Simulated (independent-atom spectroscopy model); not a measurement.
# Photoelectron survey of LaBPd₃

Material: LaBPd₃, density 10.295 g/cm³ (from a cell in the Crystallography Open Database). Peak areas are calculated for a homogeneous solid (computed cross sections, dipole angular factors, TPP-2M paths, tabulated binding energies of the elements, no chemical shifts). The TPP-2M gap parameter is set to 0, which shortens the paths if the solid is an insulator. Listed are full shells bound by more than 14 eV, with kinetic energy above 150 eV and area above 1 % of the strongest (a doublet is listed only if both partners pass the cuts on binding and kinetic energy, and then whole if its stronger partner passes 1 %); Auger lines and the 2s levels of N, O and F are left out, and shallow levels are bands in real solids.

Conditions: photon energy 1486.7 eV, 90° between source and analyser.

Peaks as binding energy (eV) (assignment, relative intensity): 16.8 (La 5p3/2, 2.1), 19.3 (La 5p1/2, 1.1), 34.3 (La 5s, 1.1), 50.9 (Pd 4p3/2, 17.1), 55.7 (Pd 4p1/2, 8.8), 87.1 (Pd 4s, 8.5), 102.5 (La 4d5/2, 16.0), 105.3 (La 4d3/2, 11.1), 188.0 (B 1s, 2.2), 196.0 (La 4p3/2, 12.2), 205.8 (La 4p1/2, 5.9), 274.7 (La 4s, 5.0), 335.2 (Pd 3d5/2, 100.0), 340.5 (Pd 3d3/2, 69.0), 532.3 (Pd 3p3/2, 77.5), 559.9 (Pd 3p1/2, 37.8), 671.6 (Pd 3s, 27.6), 836.0 (La 3d5/2, 63.0), 853.0 (La 3d3/2, 42.5), 1128.0 (La 3p3/2, 19.8), 1209.0 (La 3p1/2, 7.6).
